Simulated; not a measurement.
A starting guess for W:

```xyz
13
Lattice="2.5689 1.4832 9.2122 -2.5689 1.4832 9.2122 0.0000 -2.9663 9.2122" Properties=species:S:1:pos:R:3 pbc="T T T"
W      0.0000    -1.4835     7.0805
W      1.2847     0.7417     7.0805
W     -1.2847     0.7417     7.0805
W     -1.2847    -0.7417    20.5562
W      0.0000     1.4835    20.5562
W      1.2847    -0.7417    20.5562
W      0.0000     0.0000     4.5739
W      0.0000     0.0000    23.0628
W      0.0000     0.0000     0.0000
W      0.0000     0.0000    12.4863
W      0.0000     0.0000    15.1504
W      0.0000     0.0000     9.6259
W      0.0000     0.0000    18.0109
```

What pressure and largest force component does PBE in a plane-wave PAW code find here?

10.2 GPa and 1.25 eV/Å.

Cell and atoms are relaxed under the start's symmetry. What changes?

The volume grows by 3.2 % and the energy changes by -34 meV/atom; space group R-3m. Structure at the end of this first relaxation, on an 8×8×8 k-mesh:
```xyz
13
Lattice="2.5927 1.4969 9.3376 -2.5927 1.4969 9.3376 0.0000 -2.9938 9.3376" Properties=species:S:1:pos:R:3 pbc="T T T"
W      0.0000    -1.4859     7.1415
W      1.2869     0.7430     7.1415
W     -1.2869     0.7430     7.1415
W     -1.2869    -0.7430    20.8714
W      0.0000     1.4859    20.8714
W      1.2869    -0.7430    20.8714
W      0.0000     0.0000     4.6877
W      0.0000     0.0000    23.3252
W      0.0000     0.0000     0.0000
W      0.0000     0.0000    12.7320
W      0.0000     0.0000    15.2809
W      0.0000     0.0000     9.7257
W      0.0000     0.0000    18.2872
```

The start of the workflow was typed in or built on a structure type; neither database checked (COD, Materials Project) lists it. It is not the phase usual at ambient conditions (space group No. 229). Symmetry was held in the PBE relaxation; whether a distortion lowers the energy is not shown. The run is not spin-polarised. Spin–orbit coupling is left out wherever it is not named.

Potentials: the later of the program's two PAW sets.
